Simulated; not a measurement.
LiCl:
```xyz
2
Lattice="0.0000 2.4823 2.4823 2.4823 0.0000 2.4823 2.4823 2.4823 0.0000" Properties=species:S:1:pos:R:3 pbc="T T T"
Li     0.0000     0.0000     0.0000
Cl     2.4823     2.4823     2.4823
```

x, y and z are the axes in which the lattice vectors are written.

Task: Give the high-frequency dielectric tensor and the Born effective charge tensors of the independent atoms from DFPT, LDA (plane waves, PAW).

Result: 
ε∞:
```
3.18  0.00  0.00
0.00  3.18  0.00
0.00  0.00  3.18
```
Z* of atom 1 (Li), rows: field, columns: displacement, in e:
```
1.16  0.00  0.00
0.00  1.16  0.00
0.00  0.00  1.16
```
Z* of atom 2 (Cl), rows: field, columns: displacement, in e:
```
-1.16   0.00   0.00
 0.00  -1.16   0.00
 0.00   0.00  -1.16
```

Space group Fm-3m (rock salt). The cell was relaxed with LDA under the symmetry of its start; phonons on a q-mesh show no instability.

Potentials: the later of the program's two PAW sets.
